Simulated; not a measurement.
HfO$_{2}$ (P2_1/c), relaxed with r²SCAN (plane waves, PAW): a = 5.1141 Å, b = 5.1816 Å, c = 5.2953 Å, α = γ = 90.00°, β = 99.47°.

- gap (eV) = 4.59
- ΔH_f (eV/atom) = -3.77

**Question.** The same phase is relaxed and computed with PBE in the same code. What are the cell and these values now?

**Answer.** a = 5.161 Å, b = 5.212 Å, c = 5.353 Å, α = 90.00°, β = 99.66°, γ = 90.00°.

- gap (eV) = 4.04
- ΔH_f (eV/atom) = -3.44

All cells were relaxed under the symmetry of their starts (and spin orders); stability against distortions was not tested throughout. Rows with no word on spin ran without spin polarisation. Spin–orbit coupling is left out wherever it is not named.

Potentials: the later of the program's two PAW sets.

The program is a plane-wave DFT code.

Formation energies count from the lowest solids of the elements computed at the same level, not from gases.
